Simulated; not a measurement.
Input file for the program:

Input:
```yaml
crystal:
  lattice:
    - [3.0849998395, 0.0, 0.0]
    - [-1.5424999197, 2.6716882317, 0.0]
    - [0.0, 0.0, 3.523]
  atoms:
    - { symbol: Mg, position: [0.0, 0.0, 0.0] }
    - { symbol: B, position: [0.3333333333, 0.6666666667, 0.5] }
    - { symbol: B, position: [0.6666666667, 0.3333333333, 0.5] }
kpoints:
  mp_grid: { grid: [9, 9, 7] }
basis: { xc_grid: 2 }
hamiltonian:
  xc: pbe
  pseudopotentials: { kind: paw }
scf:
  occupations: { method: gaussian, width: 0.05 }
relax:
  f_tol: 0.02
  max_steps: 150
  cell: {}
output: { eigenvalues: true }
```

Output (shortened):

```
Pseudopotential: Mg, paw, valence charge 10
Pseudopotential: B, paw, valence charge 3
Functional definition: PBE
Crystal: 3 atoms, lattice volume = 29.037 Å³
Basis set: ecut = 420 eV, 563 PW (Γ), exchange–correlation on 48×48×48 points (8 copies of the dense FFT grid, shifted against one another)
Bands: 12, of which v1, the nominal top of the filled ones, is band 8 counted from 1 (7 counted from 0)
Symmetry: 24 space group operations
Space group: P6/mmm (ITA 191), of the structure as read, at distance tolerance 3.1e-5 Å
k-points: 48 of 567
SCF iter   1: F=—  HF=-2236.023545 eV  |F-HF|=—  |Δ(HF+E_count)|=         —  Δρ=1.22e-3  dr2=4.81e-4  ethr=1.77e-3  ⟨swp⟩=5.2  Hψ=3110  notcnv=0
preconditioner: auto → none
SCF iter   2: F=—  HF=-2236.024200 eV  |F-HF|=—  |Δ(HF+E_count)|=   6.54e-4  Δρ=4.96e-4  dr2=3.28e-5  ethr=3.00e-6  ⟨swp⟩=2.1  Hψ=1286  notcnv=0
SCF iter   3: F=—  HF=-2236.024243 eV  |F-HF|=—  |Δ(HF+E_count)|=   4.34e-5  Δρ=2.39e-4  dr2=5.86e-6  ethr=2.05e-7  ⟨swp⟩=2.5  Hψ=889  notcnv=0  defer=1
SCF iter   4: F=—  HF=-2236.024251 eV  |F-HF|=—  |Δ(HF+E_count)|=   8.05e-6  Δρ=1.00e-4  dr2=1.12e-6  ethr=3.66e-8  ⟨swp⟩=2.4  Hψ=889  notcnv=0  defer=1
iter 5 did not close the SCF: its close was put off for the readings that it lacked (scf_convergence_deferred on its scf_iter line)
SCF iter   5: F=-2236.024253 eV  HF=-2236.024253 eV  |F-HF|=7.05e-8  |Δ(HF+E_count)|=   1.61e-6  Δρ=2.17e-5  dr2=5.85e-8  ethr=7.02e-9  ⟨swp⟩=2.3  Hψ=822  notcnv=0  defer=1
SCF iter   6: F=-2236.024253 eV  HF=-2236.024253 eV  |F-HF|=7.81e-10  |Δ(HF+E_count)|=   7.93e-8  Δρ=2.43e-6  dr2=7.48e-10  ethr=3.65e-10  ⟨swp⟩=2.5  Hψ=1998  notcnv=0
SCF 1 converged in 6 iterations: F = -2236.024253 eV  dr2 = 7.48e-10
relax step   1: F+E_penalty+E_count = -2236.02425285 eV  Δ(F+E_penalty+E_count) = +0.000e0 eV  max|allowed force component| = 7.401e-17 eV/Å  Δτ_max = 0.0000 Å  P = -0.963 GPa  Ω = 29.037 Å³  (6 SCF iters, dr2 threshold 1.00e-7 eV, accepted)
Crystal: 3 atoms, lattice volume = 28.976 Å³
iter 1 solved again at ethr=6.07e-7 eV; its pass at ethr=3.10e-3 eV (dr2=9.72e-5 eV) is discarded
SCF iter   1: F=—  HF=-2236.025724 eV  |F-HF|=—  |Δ(HF+E_count)|=         —  Δρ=5.72e-4  dr2=1.14e-4  ethr=6.07e-7  ⟨swp⟩=2.0  Hψ=3859  notcnv=0
preconditioner: auto → none
SCF iter   2: F=—  HF=-2236.025722 eV  |F-HF|=—  |Δ(HF+E_count)|=   1.69e-6  Δρ=1.54e-4  dr2=4.12e-6  ethr=6.07e-7  ⟨swp⟩=2.0  Hψ=717  notcnv=0
SCF iter   3: F=—  HF=-2236.025722 eV  |F-HF|=—  |Δ(HF+E_count)|=   3.39e-7  Δρ=8.46e-5  dr2=7.24e-7  ethr=1.87e-9  ⟨swp⟩=5.5  Hψ=2662  notcnv=0
SCF iter   4: F=-2236.025723 eV  HF=-2236.025723 eV  |F-HF|=5.27e-8  |Δ(HF+E_count)|=   4.70e-7  Δρ=3.17e-5  dr2=1.08e-7  ethr=1.87e-9  ⟨swp⟩=5.0  Hψ=2425  notcnv=0
SCF 2 converged in 4 iterations: F = -2236.025723 eV  dr2 = 1.08e-7
relax step   2: F+E_penalty+E_count = -2236.02572301 eV  Δ(F+E_penalty+E_count) = -1.470e-3 eV  max|allowed force component| = 1.110e-16 eV/Å  Δτ_max = 0.0000 Å  P = -0.337 GPa  Ω = 28.976 Å³  energy of the carried Pulay correction = +9.157e-5 eV  (4 SCF …
Crystal: 3 atoms, lattice volume = 28.933 Å³
iter 1 solved again at ethr=1.51e-7 eV; its pass at ethr=3.10e-3 eV (dr2=2.41e-5 eV) is discarded
SCF iter   1: F=—  HF=-2236.025812 eV  |F-HF|=—  |Δ(HF+E_count)|=         —  Δρ=2.15e-4  dr2=2.32e-5  ethr=1.51e-7  ⟨swp⟩=2.0  Hψ=3528  notcnv=0
preconditioner: auto → none
SCF iter   2: F=—  HF=-2236.025833 eV  |F-HF|=—  |Δ(HF+E_count)|=   2.06e-5  Δρ=3.28e-5  dr2=4.44e-7  ethr=1.45e-7  ⟨swp⟩=2.0  Hψ=712  notcnv=0
SCF iter   3: F=-2236.025833 eV  HF=-2236.025833 eV  |F-HF|=3.89e-8  |Δ(HF+E_count)|=   2.27e-7  Δρ=1.64e-5  dr2=4.91e-8  ethr=1.79e-9  ⟨swp⟩=5.0  Hψ=2543  notcnv=0
SCF 3 converged in 3 iterations: F = -2236.025833 eV  dr2 = 4.91e-8
relax step   3: F+E_penalty+E_count = -2236.02583278 eV  Δ(F+E_penalty+E_count) = -1.098e-4 eV  max|allowed force component| = 2.961e-16 eV/Å  Δτ_max = 0.0000 Å  P = -0.116 GPa  Ω = 28.933 Å³  energy of the carried Pulay correction = +1.400e-4 eV  (3 SCF …
Crystal: 3 atoms, lattice volume = 28.909 Å³
iter 1 solved again at ethr=4.60e-8 eV; its pass at ethr=3.10e-3 eV (dr2=7.36e-6 eV) is discarded
SCF iter   1: F=—  HF=-2236.025843 eV  |F-HF|=—  |Δ(HF+E_count)|=         —  Δρ=1.15e-4  dr2=6.90e-6  ethr=4.60e-8  ⟨swp⟩=2.0  Hψ=3525  notcnv=0
preconditioner: auto → none
SCF iter   2: F=—  HF=-2236.025869 eV  |F-HF|=—  |Δ(HF+E_count)|=   2.55e-5  Δρ=2.17e-5  dr2=1.52e-7  ethr=4.32e-8  ⟨swp⟩=2.0  Hψ=712  notcnv=0
SCF iter   3: F=-2236.025869 eV  HF=-2236.025869 eV  |F-HF|=2.27e-8  |Δ(HF+E_count)|=   9.79e-8  Δρ=1.08e-5  dr2=2.18e-8  ethr=3.52e-10  ⟨swp⟩=4.7  Hψ=2342  notcnv=0
SCF 4 converged in 3 iterations: F = -2236.025869 eV  dr2 = 2.18e-8
relax step   4: F+E_penalty+E_count = -2236.02586890 eV  Δ(F+E_penalty+E_count) = -3.612e-5 eV  max|allowed force component| = 1.234e-16 eV/Å  Δτ_max = 0.0000 Å  P = -0.002 GPa  Ω = 28.909 Å³  energy of the carried Pulay correction = +1.665e-4 eV  (3 SCF …
Crystal: 3 atoms, lattice volume = 28.909 Å³
iter 1 solved again at ethr=4.48e-8 eV; its pass at ethr=3.10e-3 eV (dr2=7.16e-6 eV) is discarded
SCF iter   1: F=—  HF=-2236.025658 eV  |F-HF|=—  |Δ(HF+E_count)|=         —  Δρ=2.45e-5  dr2=3.65e-8  ethr=4.48e-8  ⟨swp⟩=3.3  Hψ=4817  notcnv=0
preconditioner: auto → none
SCF iter   2: F=—  HF=-2236.025686 eV  |F-HF|=—  |Δ(HF+E_count)|=   2.81e-5  Δρ=1.22e-5  dr2=7.87e-9  ethr=2.28e-10  ⟨swp⟩=2.0  Hψ=945  notcnv=0
SCF iter   3: F=—  HF=-2236.025686 eV  |F-HF|=—  |Δ(HF+E_count)|=   1.75e-8  Δρ=8.08e-7  dr2=1.23e-10  ethr=4.92e-11  ⟨swp⟩=2.0  Hψ=759  notcnv=0
SCF iter   4: F=-2236.025686 eV  HF=-2236.025686 eV  |F-HF|=3.18e-12  |Δ(HF+E_count)|=  5.96e-11  Δρ=2.31e-7  dr2=1.13e-11  ethr=1.00e-12  ⟨swp⟩=6.6  Hψ=2849  notcnv=0
SCF 5 converged in 4 iterations: F = -2236.025686 eV  dr2 = 1.13e-11
relax step   5: F+E_penalty+E_count = -2236.02568642 eV  Δ(F+E_penalty+E_count) = +1.825e-4 eV  max|allowed force component| = 5.782e-17 eV/Å  Δτ_max = 0.0000 Å  P = -0.007 GPa  Ω = 28.909 Å³  stress off target by 1.32e-2 GPa  SCF on the basis re-selected at …
basis re-selected at this cell: Δ(F+E_penalty+E_count) = +1.825e-4 eV, ΔP = -0.005 GPa vs the last step
the relaxation is at rest under the 24 symmetry operations that the run kept from its start: a minimum is not shown …
SCF converged after 4 iterations
Stability not checked: this state was not tested for a lower state beside it, because too few of the mixer's solves of this state at the end of the SCF gave a …
Free energy (F): -2236.025686 eV
Harris-Foulkes:  -2236.025686 eV  (|F-HF|=3.18e-12)
Internal energy: -2236.024735 eV  (E = F + TS)
E sigma→0 (E₀):  -2236.025211 eV
Entropy (-TS):   -0.000951 eV (-0.317 meV/atom)
Fermi energy:    9.290154 eV
--- Per-component energies (eV) ---
  E_band       = -292.968052
  E_kinetic    = 174.043238
  E_local      = -1519.329202  (includes V_loc(G=0)·N_el)
  E_nonlocal   = 118.107946
  E_hartree    = 540.686513
  E_xc         = -94.229385
  E_vxc        = -115.016801  (∫ρ·V_xc dr)
  E_paw        = -448.999387  (= ΣΔE_a)
  E_vpaw       = -32.146210  (= ΣTr[D̂ρ^β])
  E_aug_tail   = -0.000012  (compensation charges beyond the density's cutoff)
  E_ewald      = -1006.304445
  E_smearing   = -0.000951  (= −TS)
  E_closure    = 0.000000  (closes the sum)
  Σ components = -2236.025686   (vs F -2236.025686, Δ=0.00e0)
  [band-id]    e_kinetic+e_local+e_nonlocal+2·e_hartree+e_vxc+e_vpaw+e_augmentation_tail = -292.968016   (vs E_band -292.968052, Δ=3.65e-5)
--- Forces (eV/Å), atoms counted from 1 ---
  atom   1  Mg     0.00000000     0.00000000     0.00000000
  atom   2  B      0.00000000     0.00000000     0.00000000
  atom   3  B      0.00000000     0.00000000     0.00000000
  max |Σ_I F_I| component: 3.70e-17 eV/Å
--- Stress (GPa, compression-positive) ---
       -0.013203       0.000000       0.000000
        0.000000      -0.013203       0.000000
        0.000000       0.000000       0.006009
  P = ⅓ Tr σ = -0.0068 GPa (-0.068 kbar)
--- Band table (eV; the first three rows and the last of 48) ---
  k-point 0: bands = ["-65.9218", "-32.6708", "-32.6708", "-32.6523", "-3.1556", "6.2769", "9.6897", "9.6897", "10.8308", "15.6814", "15.6814", "17.5112"]
  k-point 1: bands = ["-65.9218", "-32.6707", "-32.6707", "-32.6536", "-2.9821", "5.0937", "9.7539", "9.7539", "12.4237", "15.7369", "15.7369", "17.4760"]
  k-point 2: bands = ["-65.9217", "-32.6704", "-32.6704", "-32.6566", "-2.5107", "3.2861", "9.9053", "9.9053", "15.4394", "15.8694", "15.8694", "17.3974"]
  k-point 47: bands = ["-65.9176", "-32.6985", "-32.6985", "-32.6516", "2.8550", "2.8550", "4.0663", "7.4370", "7.4370", "13.0038", "20.9634", "21.0671"]
--- Relaxed structure (4 steps of the walk, 4 accepted, 1 SCFs on fresh bases) ---
  F+E_penalty+E_count = -2236.02568642 eV   max|allowed force component| = 5.782e-17 eV/Å   (the final SCF, on the basis selected at the relaxed cell)
  cell:  # Å, volume = 28.9088 Å³
    - [3.073197071416595, -2.8757061617017596e-11, 0.0]
    - [-1.536598535683393, 2.6614667346970893, 0.0]
    - [0.0, 0.0, 3.5344196838536375]
  atoms:
    - { symbol: Mg, position: [0.0, 0.0, 0.0] }
    - { symbol: B, position: [0.33333333333333337, 0.6666666666666667, 0.5] }
    - { symbol: B, position: [0.6666666666666666, 0.3333333333333333, 0.5] }
```

Cost: roughly 5 core-seconds on shared cores.

The cell was relaxed with PBE under the symmetry of its start.

Potentials: the later of the program's two PAW sets.

The program is a plane-wave DFT code.
